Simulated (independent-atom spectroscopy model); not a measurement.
# X-ray reflectivity of CuO / ZnSe / Al₂O₃

Calculated: specular X-ray reflectivity by Parratt recursion with Névot-Croce roughness and Henke factors; no beam divergence or background; θ is the grazing angle of incidence, not 2θ. Photon energy 6930.3 eV; layers from the top.

```
layer  density (g/cm³)  thickness (nm)  roughness of its top (nm)
  CuO             5.63            32.7                       0.36
 ZnSe             4.98            2.34                       0.78
Al₂O₃             3.95       substrate                       0.67
```

(θ (°), log₁₀ R): (0.080, 0.00), (0.110, -0.01), (0.140, -0.01), (0.170, -0.01), (0.200, -0.01), (0.230, -0.02), (0.260, -0.02), (0.290, -0.02), (0.320, -0.03), (0.350, -0.05), (0.380, -0.16), (0.410, -0.95), (0.440, -0.80), (0.470, -1.24), (0.500, -1.50), (0.530, -1.37), (0.560, -1.57), (0.590, -1.95), (0.620, -1.93), (0.650, -1.86), (0.680, -2.03), (0.710, -2.31), (0.740, -2.36), (0.770, -2.28), (0.800, -2.35), (0.830, -2.55), (0.860, -2.70), (0.890, -2.66), (0.920, -2.65), (0.950, -2.75), (0.980, -2.91), (1.010, -2.98), (1.040, -2.97), (1.070, -2.99), (1.100, -3.07), (1.130, -3.18), (1.160, -3.24), (1.190, -3.26), (1.220, -3.28), (1.250, -3.34), (1.280, -3.42), (1.310, -3.49), (1.340, -3.52), (1.370, -3.54), (1.400, -3.57), (1.430, -3.64), (1.460, -3.72), (1.490, -3.77), (1.520, -3.77), (1.550, -3.78)

The reflectivity stays below one half from 0.41° on. Away from its ends the grid shows 5 minima deeper than 0.02 in log₁₀ R, and log₁₀ R is -3.8 at 1.55°.
